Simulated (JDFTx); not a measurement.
System: MoPt2(101) (Immm bulk; lattice of mp-952, not re-optimised at this level), 1x1 cell of 7 atoms in 7 planes (Mo outermost, slab composition Mo3Pt4), area 17.36 Å² a face, 4.8 Å between the outermost planes in a cell 21.2 Å high; k mesh 6×6×1, Fermi width 0.01 Ha, no spin polarisation. Whether this polymorph is the ambient one wasn't checked.

Profiles through the double layer of this slab, charged, in linear PCM (GLSSA13), water, 0.5 M KCl; PBE, GBRV ultrasoft potentials, plane waves to 20/100 Ha, a modified build of JDFTx. z is the height above the outermost atoms, φ the plane-averaged electrostatic potential energy of an electron (zero in the bulk liquid), ρ_b the bound charge of solvent and ions, s the cavity shape function (0 in the solid, 1 in the liquid).

```csv
z (Å),n (e/Å³),s,φ (eV),ρ_b (10⁻³ e/Å³)
0.91,0.1279,0.00,-1.473,0.12
1.35,0.0406,0.00,-0.380,1.57
1.79,0.0153,0.01,0.034,5.15
2.23,0.0060,0.11,0.080,4.85
2.67,0.0024,0.54,0.071,2.65
3.11,0.0010,0.93,0.063,1.12
3.56,0.0004,1.00,0.057,0.46
4.00,0.0002,1.00,0.052,0.20
4.44,0.0001,1.00,0.047,0.09
4.88,0.0000,1.00,0.042,0.04
5.32,0.0000,1.00,0.038,0.02
5.76,0.0000,1.00,0.034,0.02
6.21,0.0000,1.00,0.031,0.01
6.65,0.0000,1.00,0.028,0.01
7.09,0.0000,1.00,0.025,0.01
7.53,0.0000,1.00,0.023,0.01
7.97,0.0000,1.00,0.021,0.01
```

**Question.** Is the electrode positively or negatively charged, and roughly by how much?

**Answer.** Negatively: σ = -11.6 μC/cm² per face. The liquid's bound charge is of the opposite sign overall, and far from the surface φ decays with the screening length (4.3 Å).
